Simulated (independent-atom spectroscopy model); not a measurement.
Calculated: specular X-ray reflectivity by Parratt recursion with Névot-Croce roughness and Henke factors; no beam divergence or background; θ is the grazing angle of incidence, not 2θ. Photon energy 8047.8 eV (λ = 1.5406 Å).

Question: A film of PbS lies on Si (density 2.33 g/cm³, roughness 0.33 nm). What thickness, density and surface roughness give this curve?

(θ (°), log₁₀ R): (0.100, -0.03), (0.150, -0.04), (0.200, -0.07), (0.250, -0.16), (0.300, -0.28), (0.350, -0.44), (0.400, -0.67), (0.450, -0.96), (0.500, -1.35), (0.550, -1.86), (0.600, -2.63), (0.650, -3.35), (0.700, -2.79), (0.750, -2.54), (0.800, -2.49), (0.850, -2.54), (0.900, -2.69), (0.950, -2.92), (1.000, -3.27), (1.050, -3.80), (1.100, -4.80), (1.150, -4.62), (1.200, -4.04), (1.250, -3.81), (1.300, -3.74), (1.350, -3.76), (1.400, -3.87), (1.450, -4.04), (1.500, -4.28), (1.550, -4.58), (1.600, -4.83), (1.650, -4.89), (1.700, -4.81), (1.750, -4.72), (1.800, -4.69), (1.850, -4.71), (1.900, -4.77), (1.950, -4.88), (2.000, -5.00), (2.050, -5.13)

Answer: The curve was made with thickness 8.33 nm, density 7.48 g/cm³ and roughness 0.86 nm. In a fit the fringe spacing fixes the thickness, the fringe contrast, and the critical angle where the film's is the higher one, the density, and the decay at high angle the roughness. Three successive clear minima on this grid, from 0.65° to 1.65°, give λ/(2Δsin θ) ≈ 8.8 nm without a refraction correction.
